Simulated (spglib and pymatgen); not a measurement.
## ZrSi in Cmcm

Space group Cmcm (No. 63); a = 3.771 Å, b = 9.947 Å, c = 3.757 Å, α = β = γ = 90.00°

```json
[
 {"atom": "Zr", "site": "4c", "symmetry": "m2m", "x": "0.0000", "y": "0.3549", "z": "0.2500"},
 {"atom": "Si", "site": "4c", "symmetry": "m2m", "x": "0.0000", "y": "0.0782", "z": "0.2500"}
]
```

All Zr atoms are moved by 0.15 Å along [110], the rest is kept.

Question: Give the symmetry of the changed crystal and its independent sites.

Answer: Monoclinic, point group m (order 2, from 8), Pearson symbol mP4. Geometry alone; nothing is said of energy. Sites in one of the equivalent settings:

Space group Pm (No. 6); a = 3.7714 Å, b = 3.7568 Å, c = 5.3191 Å, α = γ = 90.00°, β = 110.76°

```tsv
atom	site	symmetry	x	y	z
Zr	1a	m	0.3549	0.0000	0.7379
Zr	1b	m	0.6451	0.5000	0.3185
Si	1a	m	0.0782	0.0000	0.1563
Si	1b	m	0.9218	0.5000	0.8437
```

Structure: Materials Project mp-11322, relaxed with DFT. Worked out with spglib and pymatgen to 0.01 Å.
